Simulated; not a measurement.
Input:

Input:
```yaml
crystal:
  lattice:
    - [0.0, 2.2490100908, 2.2490100908]
    - [2.2490100908, 0.0, 2.2490100908]
    - [2.2490100908, 2.2490100908, 0.0]
  atoms:
    - { symbol: N, position: [0.75, 0.75, 0.75] }
    - { symbol: Ga, position: [0.0, 0.0, 0.0] }
kpoints:
  mp_grid: { grid: [8, 8, 8] }
hamiltonian:
  xc: hse06
  pseudopotentials: { kind: paw }
magnetization: { noncollinear: true, spin_orbit: true }
scf:
  n_extra_bands: 12
  occupations: { method: gaussian, width: 0.02 }
output:
  eigenvalues: true
  eigenstates:
    e_range: [-9.0, 12.5]
    kpoints:
      - [0.0, 0.0, 0.0]  # VBM
      - [0.0, 0.0, 0.0]  # CBM
      - [0.0, 0.0, 0.0]  # GAMMA
      - [0.5, 0.0, 0.5]  # X
      - [0.5, 0.5, 0.5]  # L
      - [0.5, 0.25, 0.75]  # W
      - [0.375, 0.375, 0.75]  # K
      - [0.625, 0.25, 0.625]  # U
```

Output (shortened):

```
Pseudopotential: N, paw_fr, valence charge 5
Pseudopotential: Ga, paw_fr, valence charge 13
Functional definition: HSE06
non-collinear run that drives no moment, with spin-orbit …
Crystal: 2 atoms, lattice volume = 22.751 Å³
Basis set: ecut = 420 eV, 459 PW (Γ)
Bands: 30, of which v1, the nominal top of the filled ones, is band 18 counted from 1 (17 counted from 0)
Symmetry: 24 space group operations + 24 with time reversal
k-points: 29 of 512 (time reversal used)
Projection manifold: j_resolved (fully-relativistic pseudo-atomic orbitals)
SCF iter   1: F=—  HF=-4168.623227 eV  |F-HF|=—  |Δ(HF+E_count)|=         —  Δρ=1.05e-1  dr2=2.45e0  dr2_m=0.00e0 (ungated)  ethr=1.00e-1  |M|=0.00e0 ∫|m|=0.00e0 μB  |m|>n=0.0e0 m-floor=0.0e0 τ_xc=0.0e0  β_m=0.30  ⟨swp⟩=5.4  Hψ=3095  notcnv=0
preconditioner: auto → none
SCF iter   2: F=—  HF=-4168.014144 eV  |F-HF|=—  |Δ(HF+E_count)|=   6.09e-1  Δρ=4.63e-2  dr2=2.49e-1  dr2_m=0.00e0 (ungated)  ethr=1.36e-2  |M|=0.00e0 ∫|m|=0.00e0 μB  |m|>n=0.0e0 m-floor=0.0e0 τ_xc=0.0e0  β_m=0.35  ⟨swp⟩=3.0  Hψ=1853  notcnv=0  defer=1
SCF iter   3: F=—  HF=-4167.980120 eV  |F-HF|=—  |Δ(HF+E_count)|=   3.40e-2  Δρ=2.44e-2  dr2=5.76e-2  dr2_m=0.00e0 (ungated)  ethr=1.38e-3  |M|=0.00e0 ∫|m|=0.00e0 μB  |m|>n=0.0e0 m-floor=0.0e0 τ_xc=0.0e0  β_m=0.54  ⟨swp⟩=2.9  Hψ=1799  notcnv=0  defer=14
iter 4 solved again at ethr=7.41e-6 eV; its pass at ethr=3.20e-4 eV (dr2=1.33e-3 eV) is discarded
SCF iter   4: F=—  HF=-4167.978511 eV  |F-HF|=—  |Δ(HF+E_count)|=   1.61e-3  Δρ=3.45e-3  dr2=1.22e-3  dr2_m=0.00e0 (ungated)  ethr=7.41e-6  |M|=0.00e0 ∫|m|=0.00e0 μB  |m|>n=0.0e0 m-floor=0.0e0 τ_xc=0.0e0  β_m=0.48  ⟨swp⟩=4.6  Hψ=4394  notcnv=0  defer=22
SCF iter   5: F=-4167.977941 eV  HF=-4167.977888 eV  |F-HF|=5.30e-5  |Δ(HF+E_count)|=   6.23e-4  Δρ=1.09e-3  dr2=1.18e-4  dr2_m=0.00e0 (ungated)  ethr=6.76e-6  |M|=0.00e0 ∫|m|=0.00e0 μB  |m|>n=0.0e0 m-floor=0.0e0 τ_xc=0.0e0  ⟨swp⟩=4.2  Hψ=2311  notcnv=0  defer=9
SCF 1 stopped early in 5 iterations: F = -4167.977941 eV  dr2 = 1.18e-4
Crystal: 2 atoms, lattice volume = 22.751 Å³
Projection manifold: j_resolved (fully-relativistic pseudo-atomic orbitals)
Exchange kernel: α = 0.2500, screened, ω = 0.2079 Å⁻¹, Wigner–Seitz truncation, v(0) = 1046.8111 eV·Å³, q-mesh 8×8×8, nearest image of the exchange supercell L …
Frozen-core exchange: fock
SCF iter   1: F=—  HF=-4167.793389 eV  |F-HF|=—  |Δ(HF+E_count)|=         —  Δρ=1.73e-2  dr2=2.70e-2  dr2_m=0.00e0 (ungated)  ethr=6.55e-6  |M|=0.00e0 ∫|m|=0.00e0 μB  |m|>n=0.0e0 m-floor=0.0e0 τ_xc=0.0e0  β_m=0.30  ⟨swp⟩=5.2  Hψ=3725  notcnv=0
preconditioner: auto → none
SCF iter   2: F=—  HF=-4167.778521 eV  |F-HF|=—  |Δ(HF+E_count)|=   1.49e-2  Δρ=3.44e-3  dr2=2.34e-3  dr2_m=0.00e0 (ungated)  ethr=6.55e-6  |M|=0.00e0 ∫|m|=0.00e0 μB  |m|>n=0.0e0 m-floor=0.0e0 τ_xc=0.0e0  β_m=0.57  ⟨swp⟩=4.0  Hψ=3072  notcnv=0
SCF iter   3: F=—  HF=-4167.786465 eV  |F-HF|=—  |Δ(HF+E_count)|=   7.94e-3  Δρ=2.69e-3  dr2=7.00e-4  dr2_m=0.00e0 (ungated)  ethr=6.55e-6  |M|=0.00e0 ∫|m|=0.00e0 μB  |m|>n=0.0e0 m-floor=0.0e0 τ_xc=0.0e0  β_m=0.57  ⟨swp⟩=3.2  Hψ=2382  notcnv=0  defer=2
SCF iter   4: F=—  HF=-4167.786368 eV  |F-HF|=—  |Δ(HF+E_count)|=   9.71e-5  Δρ=5.08e-4  dr2=3.71e-5  dr2_m=0.00e0 (ungated)  ethr=3.66e-6  |M|=0.00e0 ∫|m|=0.00e0 μB  |m|>n=0.0e0 m-floor=0.0e0 τ_xc=0.0e0  β_m=0.79  ⟨swp⟩=3.0  Hψ=1653  notcnv=0
SCF iter   5: F=-4167.786463 eV  HF=-4167.786467 eV  |F-HF|=3.47e-6  |Δ(HF+E_count)|=   9.87e-5  Δρ=1.87e-4  dr2=7.89e-6  dr2_m=0.00e0 (ungated)  ethr=1.35e-7  |M|=0.00e0 ∫|m|=0.00e0 μB  |m|>n=0.0e0 m-floor=0.0e0 τ_xc=0.0e0  ⟨swp⟩=3.2  Hψ=1900  notcnv=0  defer=2
SCF 2 stopped early in 5 iterations: F = -4167.786463 eV  dr2 = 7.89e-6
hybrid outer 1: dexx = +8.433e-3 eV, tail = 4.00e-5 eV
Crystal: 2 atoms, lattice volume = 22.751 Å³
Projection manifold: j_resolved (fully-relativistic pseudo-atomic orbitals)
Exchange kernel: α = 0.2500, screened, ω = 0.2079 Å⁻¹, Wigner–Seitz truncation, v(0) = 1046.8111 eV·Å³, q-mesh 8×8×8, nearest image of the exchange supercell L …
Frozen-core exchange: fock
SCF iter   1: F=—  HF=-4167.786217 eV  |F-HF|=—  |Δ(HF+E_count)|=         —  Δρ=2.83e-5  dr2=1.87e-7  dr2_m=0.00e0 (ungated)  ethr=1.11e-6  |M|=0.00e0 ∫|m|=0.00e0 μB  |m|>n=0.0e0 m-floor=0.0e0 τ_xc=0.0e0  β_m=0.30  ⟨swp⟩=4.3  Hψ=2107  notcnv=0
preconditioner: auto → none
SCF iter   2: F=—  HF=-4167.786218 eV  |F-HF|=—  |Δ(HF+E_count)|=   1.01e-6  Δρ=3.15e-5  dr2=1.76e-7  dr2_m=0.00e0 (ungated)  ethr=4.54e-10  |M|=0.00e0 ∫|m|=0.00e0 μB  |m|>n=0.0e0 m-floor=0.0e0 τ_xc=0.0e0  β_m=0.30  ⟨swp⟩=4.5  Hψ=2646  notcnv=0  defer=2
iter 3 solved again at ethr=4.28e-11 eV; its pass at ethr=4.54e-10 eV (dr2=7.70e-9 eV) is discarded
SCF iter   3: F=-4167.786218 eV  HF=-4167.786218 eV  |F-HF|=1.16e-8  |Δ(HF+E_count)|=   3.70e-8  Δρ=1.12e-5  dr2=8.69e-9  dr2_m=0.00e0 (ungated)  ethr=4.28e-11  |M|=0.00e0 ∫|m|=0.00e0 μB  |m|>n=0.0e0 m-floor=0.0e0 τ_xc=0.0e0  ⟨swp⟩=2.4  Hψ=3184  notcnv=0  defer=13
SCF 3 converged in 3 iterations: F = -4167.786218 eV  dr2 = 8.69e-9
hybrid outer 2: dexx = +5.878e-7 eV, tail = 3.07e-8 eV, Δε = 2.13e-3 eV (about 7.93e-5 eV left of the loop's levels)
NSCF: frozen V_eff on 8 k-points
hybrid SCF converged: 2 outer / 8 inner (+5 warm-up), last move |dexx| = 5.88e-7 eV, tail = 3.07e-8 eV
Stability not checked (fock_operator)
Magnetization: |M| = 0.0000 μB,  M = (+0.0000, +0.0000, +0.0000) μB
Absolute magnetization: 0.0000 μB (∫|m|)
  site 0: m = (+0.0000, +0.0000, +0.0000) μB, |m| = 0.0000 μB  (R = 0.80 Å)
  site 1: m = (+0.0000, +0.0000, +0.0000) μB, |m| = 0.0000 μB  (R = 0.80 Å)
Free energy (F): -4167.786218 eV
Frozen-core exchange: fock
Harris-Foulkes:  -4167.786218 eV  (|F-HF|=1.16e-8)
Internal energy: -4167.786218 eV  (E = F + TS)
E sigma→0 (E₀):  -4167.786218 eV
Fermi energy:    10.412458 eV
--- Per-component energies (eV) ---
  E_band       = -45.269801
  E_kinetic    = 246.849561
  E_local      = -1948.559021  (includes V_loc(G=0)·N_el)
  E_nonlocal   = 474.880650
  E_hartree    = 900.446750
  E_xc         = -103.627784
  E_vxc        = -107.221073  (∫ρ·V_xc dr)
  E_exx        = -61.997479  (= α·E_x^exact, valence–valence)
  E_paw        = -2085.264729  (= ΣΔE_a)
  E_vpaw       = -388.119520  (= ΣTr[D̂ρ^β])
  E_aug_tail   = 0.000124  (compensation charges beyond the density's cutoff)
  E_ewald      = -1590.604528
  E_core_change = 0.090238  (= ΣΔE_core)
  E_smearing   =  0.000000  (= −TS)
  E_closure    =  0.000000  (closes the sum)
  Σ components = -4167.786218   (vs F -4167.786218, Δ=9.09e-13)
  [band-id]    e_kinetic+e_local+e_nonlocal+2·e_hartree+e_vxc+2·e_exx+e_vpaw+e_augmentation_tail = -45.270737   (vs E_band -45.269801, Δ=-9.36e-4)
--- Band table (eV; the first three rows and the last of 29) ---
  k-point 0: bands = ["-8.5764", "-8.5764", "-6.9706", "-6.9706", "-6.9706", "-6.9706", "-6.5946", "-6.5946", "-6.3563", "-6.3563", "-6.3563", "-6.3563", "8.8954", "8.8954", "8.9163", "8.9163", "8.9163", "8.9163", "11.9086", "11.9086", "20.6569", "20.6569", …
  k-point 1: bands = ["-8.4310", "-8.4310", "-6.9722", "-6.9506", "-6.8975", "-6.8975", "-6.5497", "-6.5497", "-6.3592", "-6.3504", "-6.3504", "-6.3351", "7.3491", "7.3491", "8.7258", "8.7258", "8.7392", "8.7471", "13.0574", "13.0574", "20.1411", "20.1411", …
  k-point 2: bands = ["-8.1709", "-8.1709", "-6.9595", "-6.9292", "-6.7033", "-6.7033", "-6.4630", "-6.4630", "-6.3363", "-6.3022", "-6.1232", "-6.1232", "4.7686", "4.7686", "8.3337", "8.3337", "8.3528", "8.3635", "14.3940", "14.3940", "19.3473", "19.3473", …
  k-point 28: bands = ["-7.9850", "-7.8808", "-6.8437", "-6.8053", "-6.7761", "-6.4362", "-6.4294", "-6.3718", "-6.3122", "-6.2889", "-3.9538", "-3.8861", "2.8481", "2.8556", "4.8587", "4.8606", "5.0021", "5.0603", "16.4340", "16.4378", "19.2663", "19.2775", …
```

Cost: around 11 core-minutes (rough) on shared cores.

The points marked VBM and CBM come from a semilocal run.

Space group F-43m (zinc blende). The HSE06 relaxation kept the symmetry of its start.

Potentials: the later of the program's two PAW sets.

The program is a plane-wave DFT code.
